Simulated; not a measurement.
The relaxed structure here is a generated cell of SnO2: the first start was made by placing the elements on the sites of a structure type, and the end was not matched to a known phase here, so it may be hypothetical. Known forms of SnO2 include space group No. 136.

A relaxed structure of SnO₂. Level of theory: PBEsol (plane waves to 420 eV, PAW, scalar-relativistic).

```xyz
6
Lattice="-2.4554 2.4554 2.7718 2.4554 -2.4554 2.7718 2.4554 2.4554 -2.7718" Properties=species:S:1:pos:R:3 pbc="T T T"
O      3.4326     0.9772     0.0000
O      0.9772     1.4782     0.0000
O      1.4782     0.9772     2.7718
O     -0.9772     1.4782     2.7718
Sn     0.0000     0.0000     4.1577
Sn     0.0000     0.0000     1.3859
```

### Question
Determine the symmetry and give the standard cell with its independent sites.

### Answer
Space group I4/mcm (No. 140); a = b = 4.9108 Å, c = 5.5436 Å, α = β = γ = 90.00°

| atom | site | symmetry | x | y | z |
|---|---|---|---|---|---|
| O | 8h | m.2m | 0.1990 | 0.3010 | 0.0000 |
| Sn | 4a | 422 | 0.0000 | 0.0000 | 0.2500 |

### Question
Give the shortest distances between elements (the closest pairs, up to four, under 3.6 Å).

### Answer
O–Sn 2.25 Å; O–O 2.51 Å; Sn–Sn 2.77 Å.

```yaml
volume_per_atom: 11.14 Å³
density: 7.49 g/cm³
band_gap: zero (metallic)
Density of states at the Fermi level: about 0.41 states/eV/atom (0.05 eV Fermi–Dirac broadening, 13×13×13 k-mesh)
```

No spin polarisation in the result.

The run could not lose the symmetry of its start, so the end can be a saddle point.
